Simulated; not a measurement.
An input:

Input:
```yaml
crystal:
  lattice:
    - [0.0, 3.1086971999, 3.1086971999]
    - [3.1086971999, 0.0, 3.1086971999]
    - [3.1086971999, 3.1086971999, 0.0]
  atoms:
    - { symbol: Sb, position: [0.25, 0.25, 0.25] }
    - { symbol: Ga, position: [0.0, 0.0, 0.0] }
kpoints:
  mp_grid: { grid: [11, 11, 11] }
basis: { xc_grid: 2 }
hamiltonian:
  xc: pbe
  pseudopotentials: { kind: paw }
scf:
  occupations: { method: gaussian, width: 0.05 }
relax:
  f_tol: 0.01
  max_steps: 60
  cell: { stress_tol: 0.008 }
output: { eigenvalues: true }
```

Q: How many symmetry operations and irreducible k-points will the run report?

A: 24 operations, 56 of 1331 k-points.

Q: With a cutoff of 420 eV, how many plane waves at Γ?

A: 1211.

It took very roughly 20 core-seconds on shared server cores.

Space group F-43m (zinc blende). The cell was relaxed with PBE under the symmetry of its start. Scalar-relativistic: spin–orbit coupling is off unless named, which matters more the heavier the elements.

Potentials: the later of the program's two PAW sets.

The program is a plane-wave DFT code.
